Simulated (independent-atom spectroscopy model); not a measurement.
X-ray reflectivity of W / ZnO / PbS / CdTe / Si

Simulated: specular X-ray reflectivity by Parratt recursion with Névot-Croce roughness and Henke factors; no beam divergence or background; θ is the grazing angle of incidence, not 2θ. Photon energy 8047.8 eV; layers from the top.

| layer | density (g/cm³) | thickness (nm) | roughness of its top (nm) |
| --- | --- | --- | --- |
| W | 19.13 | 38.9 | 0.2 |
| ZnO | 4.79 | 53.2 | 0.87 |
| PbS | 7.15 | 3.63 | 0.36 |
| CdTe | 5.62 | 2.03 | 0.68 |
| Si | 2.33 | substrate | 0.47 |

```
θ (°)  log₁₀ R
 0.06    -0.01
 0.07    -0.01
 0.08    -0.01
 0.09    -0.01
  0.1    -0.01
 0.11    -0.01
 0.12    -0.02
 0.13    -0.02
 0.14    -0.02
 0.15    -0.02
 0.16    -0.02
 0.17    -0.02
 0.18    -0.03
 0.19    -0.03
  0.2    -0.03
 0.21    -0.03
 0.22    -0.03
 0.23    -0.03
 0.24    -0.04
 0.25    -0.04
 0.26    -0.04
 0.27    -0.04
 0.28    -0.04
 0.29    -0.05
  0.3    -0.05
 0.31    -0.05
 0.32    -0.05
 0.33    -0.05
 0.34    -0.06
 0.35    -0.06
 0.36    -0.06
 0.37    -0.07
 0.38    -0.07
 0.39    -0.07
  0.4    -0.08
 0.41    -0.08
 0.42    -0.09
 0.43    -0.09
 0.44    -0.10
 0.45    -0.10
 0.46    -0.11
 0.47    -0.12
 0.48    -0.13
 0.49    -0.14
  0.5    -0.15
 0.51    -0.17
 0.52    -0.20
 0.53    -0.23
 0.54    -0.28
 0.55    -0.35
```

The reflectivity stays below one half from 0.55° on. Away from its ends the grid shows no minima deeper than 0.02 in log₁₀ R, and log₁₀ R is -0.4 at 0.55°.
